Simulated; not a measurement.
Relaxed-ion elastic tensor of Al2O3 (corundum, R-3c) in GPa (Voigt order), PBEsol (plane waves, PAW); density 3.96 g/cm³, 8.56 Å³ per atom.

```
  467    156    117   18.5    0.0    0.0
  156    467    117  -18.5    0.0    0.0
  117    117    466    0.0    0.0    0.0
 18.5  -18.5    0.0    142    0.0    0.0
  0.0    0.0    0.0    0.0    142   18.5
  0.0    0.0    0.0    0.0   18.5    155
```

Is the crystal mechanically stable?

Yes: the smallest eigenvalue of C is 129 GPa.

Work out the Voigt, Reuss and Hill averages.

K_V = 242, K_R = 242, K_H = 242; G_V = 155, G_R = 152, G_H = 153 GPa.

Give Young's modulus, Poisson's ratio, Pugh's ratio and the universal anisotropy index.

E = 9KG/(3K + G) = 380 GPa; ν = 0.24; K/G = 1.58 (brittle by the Pugh limit of 1.75); A_U = 5G_V/G_R + K_V/K_R − 6 = 0.11.

Estimate the sound speeds and the Debye temperature.

v_l = √((K + 4G/3)/ρ) = 10600 m/s, v_t = √(G/ρ) = 6230 m/s, mean 6900 m/s; Θ = (h/k)(3n/4πV)^(1/3) v_m = 1000 K.

Solve the Christoffel equation for the three sound speeds along x, y, z.

Eigenvalues of C_ijkl n_j n_l equal ρv². In km/s, slowest first: x 5.70, 6.52, 10.86; y 5.96, 6.27, 10.88; z 5.98, 5.98, 10.86.

How much does each axis shrink under pressure?

Linear compressibilities β_i = Σ_j S_ij (j = 1 to 3): x 1.3, y 1.3, z 1.5 per TPa.

The cell was relaxed with PBEsol under the symmetry of its start.

Potentials: the earlier of the program's two PAW sets. The files were generated under PBE; for other functionals the program regenerates the frozen cores, and for LDA and PBEsol the local potential too.
